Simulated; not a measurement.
The relaxed structure here is a generated cell of ZnSnP2: the first start was made by a random draw of sites in a space group, and the end was not matched to a known phase here, so it may be hypothetical.

One stationary structure of ZnSnP$_{2}$. Level of theory: PBE (plane waves to 420 eV, PAW, scalar-relativistic).

```
CELL_PARAMETERS angstrom
      5.02929     0.00000     0.00000
     -2.51465     4.35549     0.00000
      0.00000     0.00000     7.22067
ATOMIC_POSITIONS crystal
  P  0.33333 0.66667 0.40717
  P  0.66667 0.33333 0.90717
  P  0.66667 0.33333 0.59283
  P  0.33333 0.66667 0.09283
  Sn 0.00000 0.00000 0.25000
  Sn 0.00000 0.00000 0.75000
  Zn 0.66667 0.33333 0.25000
  Zn 0.33333 0.66667 0.75000
```

Problem. Determine the symmetry and give the standard cell with its independent sites.

Solution. Space group P6₃/mmc (No. 194); a = 5.0293 Å, b = 5.0293 Å, c = 7.2207 Å, α = 90.00°, β = 90.00°, γ = 120.00°

```csv
atom,site,symmetry,x,y,z
P,4f,3m.,0.3333,0.6667,0.0928
Sn,2b,-6m2,0.0000,0.0000,0.2500
Zn,2d,-6m2,0.6667,0.3333,0.2500
```

Problem. Give the shortest distances between elements (the closest pairs, up to four, under 3.6 Å).

Solution. P–P 2.27 Å; P–Zn 2.48 Å; Sn–Zn 2.90 Å; P–Sn 3.12 Å.

The volume per atom is 19.77 Å³ and the band gap comes out as zero (metallic). The density of states at the Fermi level is about 0.47 states/eV/atom (0.05 eV Fermi–Dirac broadening, 11×11×7 k-mesh).

No spin polarisation in the result.

The run could not lose the symmetry of its start, so the end can be a saddle point.
